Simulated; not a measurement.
# TiAlF5, before and after

The guess for TiAlF5 was proposed by analogy with related compounds (C2/c, No. 15). Its size is a guess.

start:

Space group C2/c (No. 15). a = 7.570 Å, b = 7.340 Å, c = 6.935 Å, α = 90.00°, β = 120.21°, γ = 90.00°
| atom | site | symmetry | x | y | z |
| --- | --- | --- | --- | --- | --- |
| Ti | 4d | -1 | 0.2500 | 0.7500 | 0.0000 |
| Al | 4c | -1 | 0.2500 | 0.7500 | 0.5000 |
| F | 8f | 1 | 0.1310 | 0.7700 | 0.6690 |
| F | 8f | 1 | 0.6900 | 0.4950 | 0.4700 |
| F | 4e | 2 | 0.0000 | 0.3000 | 0.7500 |

These are results of DFT PBE, scalar-relativistic, plane waves, PAW, not measurements. Cutoff 420 eV, Gaussian smearing, Γ-centred meshes. Cell and atoms relax first on a coarse mesh, the cell is then made exact in the group found at 0.06 to 0.08 Å, and last on a converged mesh; the steps can't lower the symmetry of their start. Collinear spin, starting moments Ti 1.0 (×2) μB.

end:

Space group C2/c (No. 15). a = 7.363 Å, b = 7.674 Å, c = 7.236 Å, α = 90.00°, β = 120.55°, γ = 90.00°
| atom | site | symmetry | x | y | z |
| --- | --- | --- | --- | --- | --- |
| Ti | 4a | -1 | 0.0000 | 0.0000 | 0.5000 |
| Al | 4b | -1 | 0.5000 | 0.0000 | 0.0000 |
| F | 8f | 1 | 0.2064 | 0.0082 | 0.8469 |
| F | 8f | 1 | 0.4907 | 0.7676 | 0.0188 |
| F | 4e | 2 | 0.5000 | 0.9748 | 0.7500 |

The symmetry stays C2/c (No. 15). The volume per atom grows by 5.8 %, from 11.9 to 12.6 Å³. The shortest distance goes from 1.81 Å (Al–F) to 1.79 Å (Al–F). The end is written in a standard setting, so origin, axes and order of atoms can differ from the start's.

```
Volume per atom                           : 12.58 Å³
Density                                   : 3.20 g/cm³
Energy over the elements                  : −3.145 eV/atom
Gap on the 8×8×6 mesh of the 14-atom cell : 0.31 eV
Net moment per atom                       : 0.29 μB
Moment by site                            : Ti 1.3 (×2) μB
```

Formation energies are uncorrected and refer to the elements' standard structures at the same level (F₂ as a molecule). A negative formation energy is needed for stability but isn't enough: competing phases decide.

The last run used collinear spin and Gaussian smearing of 0.01 eV. Kohn–Sham gaps at this level usually fall short of measured ones. The magnetic state reached may not be the lowest. Small gaps are read on the mesh alone, and bands can cross between its points. A structure relaxed within its symmetry needn't be a true minimum. Site moments count only spheres around the atoms; the net moment includes the space between them.

Cost: of two of the runs behind this (PBE cell relaxation; inputs of 14 atoms), the shorter took 2 min of wall time and the longer 4.7 min, on 1 to 4 threads of Arm Neoverse V2. Launch command of the longer: `dft run input.yaml --threads 4 --pin off --max-ram 10240MiB --backend cpu --events-out ev --progress --plain --runs-dir out`. The hosts were shared with other jobs. The program was a development build.
